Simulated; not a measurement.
**Two states of MnSb**

```
Mn Sb
1.0
     5.58324    2.79162    2.79162
     2.79162    5.58324    2.79162
     2.79162    2.79162    5.58324
Mn Sb
2 2
Direct
  0.00000 0.00000 0.00000
  0.50000 0.50000 0.50000
  0.25000 0.25000 0.25000
  0.75000 0.75000 0.75000
```

The numbers come from plane-wave PAW DFT: LDA, with U_eff = 5.92 eV on Mn d (all-electron-ortho-atomic projectors), 420 eV, 6×6×6 Γ-centred k points, fermi-dirac occupations (width 0.0792 eV). Nothing was relaxed.

State A: Mn1 up, Mn2 down (collinear spin). State B: Mn1 up, Mn2 up (collinear spin).

Compare the two self-consistent states.

State B is lower by 133.6 meV an atom at zero smearing; in free energy at this smearing B lies -129.2 meV an atom from A.

```json
{"state": "A", "free energy (meV/atom)": "129.2", "largest moment in a small sphere (μB)": "4.40", "net moment (μB/cell)": "0.00", "gap on mesh (eV)": "metal", "pressure (GPa)": "6.1", "largest force (eV/Å)": "0.00"}
{"state": "B", "free energy (meV/atom)": "0.0", "largest moment in a small sphere (μB)": "4.36", "net moment (μB/cell)": "8.48", "gap on mesh (eV)": "metal", "pressure (GPa)": "4.0", "largest force (eV/Å)": "0.00"}
```

Origin: a known structure type with other elements, at an estimated volume, so it need not be a known compound. Caveats: the k mesh is coarse if the cell is a metal.

Time and hardware: of two timed runs behind this (inputs of 4 atoms), the shorter needed 48 s of wall time and the longer 60 s, on one thread (processor not recorded). The program was a development build.
